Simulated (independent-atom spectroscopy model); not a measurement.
Microprobe k-ratios of LaSb₂Pd₂

Material: LaSb₂Pd₂, density 8.611 g/cm³ (from a DFT-relaxed cell). k-ratios are calculated against notional pure-element standards by Monte Carlo with 8000 tracks; absorption is included, secondary fluorescence is not, and H to Be give no line.

Beam 15 keV at normal incidence, take-off angle 52.5°.

```tsv
line	mass share (%)	k-ratio	k / mass fraction	escaping fraction	mean depth (nm)
La Lα	23.3	0.207	0.89	0.88	170
Sb Lα	40.9	0.371	0.91	0.85	180
Pd Lα	35.8	0.352	0.98	0.86	190
```

Run: 0.73 s of CPU time on 1 thread of Intel(R) Xeon(R) Processor @ 2.60GHz (shared host), peak memory 0.87 GiB. The time includes the standards where they had not yet been cached.
